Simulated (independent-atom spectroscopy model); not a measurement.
Model calculation of the refractive index n = 1 − δ + i β from Henke atomic scattering factors, independent atoms; the tables cover 30 eV to 30 keV.

The intended calculation: CsNbNiO₂F₄, density 4.489 g/cm³, photon energy 524.9 eV.

Task: This was typed. What does the program do?

```yaml
formula: CsNbNiO2F4
density: 0.4489   # g/cm3
photon_energy: 524.9   # eV
```

Result: It runs and returns δ = 1.734e-04, β = 6.026e-05. The density was typed ten times too small, and δ and β scale with it. The sound input gives δ = 1.734e-03 and β = 6.026e-04.
